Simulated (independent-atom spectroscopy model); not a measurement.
**X-ray reflectivity of MoSe₂ / AlAs / CdTe / Si**

Model calculation of the specular X-ray reflectivity by Parratt recursion with Névot-Croce roughness and Henke factors; no beam divergence or background; θ is the grazing angle of incidence, not 2θ. Photon energy 10000 eV; layers from the top.

```
layer  density (g/cm³)  thickness (nm)  roughness of its top (nm)
MoSe₂             6.66            2.15                       0.65
 AlAs             3.45            2.33                       0.72
 CdTe             5.09            54.3                       0.78
   Si             2.33       substrate                       0.89
```

| θ (°) | log₁₀ R |
| --- | --- |
| 0.06 | -0.01 |
| 0.07 | -0.01 |
| 0.08 | -0.01 |
| 0.09 | -0.01 |
| 0.1 | -0.02 |
| 0.11 | -0.02 |
| 0.12 | -0.02 |
| 0.13 | -0.02 |
| 0.14 | -0.03 |
| 0.15 | -0.03 |
| 0.16 | -0.03 |
| 0.17 | -0.04 |
| 0.18 | -0.04 |
| 0.19 | -0.05 |
| 0.2 | -0.06 |
| 0.21 | -0.08 |
| 0.22 | -0.11 |
| 0.23 | -0.16 |
| 0.24 | -0.29 |
| 0.25 | -0.52 |
| 0.26 | -0.70 |
| 0.27 | -0.99 |
| 0.28 | -0.98 |
| 0.29 | -1.13 |
| 0.3 | -1.47 |
| 0.31 | -1.40 |
| 0.32 | -1.35 |
| 0.33 | -1.58 |
| 0.34 | -1.89 |
| 0.35 | -1.73 |
| 0.36 | -1.62 |
| 0.37 | -1.77 |
| 0.38 | -2.10 |
| 0.39 | -2.10 |
| 0.4 | -1.88 |
| 0.41 | -1.86 |
| 0.42 | -2.05 |
| 0.43 | -2.32 |
| 0.44 | -2.21 |
| 0.45 | -2.02 |
| 0.46 | -2.01 |
| 0.47 | -2.18 |
| 0.48 | -2.40 |
| 0.49 | -2.34 |
| 0.5 | -2.17 |
| 0.51 | -2.12 |
| 0.52 | -2.23 |
| 0.53 | -2.43 |
| 0.54 | -2.48 |
| 0.55 | -2.33 |

The reflectivity stays below one half from 0.25° on. Away from its ends the grid shows 6 minima deeper than 0.02 in log₁₀ R, and log₁₀ R is -2.3 at 0.55°.
